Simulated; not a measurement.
TaTe (CsCl type, Pm-3m), the unnamed program at the PBE level (PAW), all energies at zero smearing, with the estimated change up to a 700 eV cutoff added, with one set of potentials and settings (totals compare only within such a set). Cell of 2 atoms (1 Ta, 1 Te): -16912.879 eV.

| element | reference phase | E (eV/atom) |
|---|---|---|
| Ta | Im-3m, 1 atoms in the cell | -9933.2341 |
| Te | P3_221, 3 atoms in the cell | -6980.0553 |

Formation energy per atom, worked out: (-16912.879 − 1×(-9933.2341) − 1×(-6980.0553))/2 = 0.205 eV/atom (20 kJ per mol of atoms), at 0 K, without zero-point energy or fitted corrections.

The start of the workflow was typed in or built on a structure type; neither database checked (COD, Materials Project) lists it. Its standing as an ambient phase is unchecked. The cell was relaxed with PBE under the symmetry of its start; its stability against distortions is not shown here. No spin polarisation was allowed. Its formation energy is positive at this level, so the cell may be metastable or incomplete. The references are the lowest solids computed at this level, not always the standard phases. Scalar-relativistic: spin–orbit coupling is off unless named, which matters more the heavier the elements.

Potentials: the earlier of the program's two PAW sets.
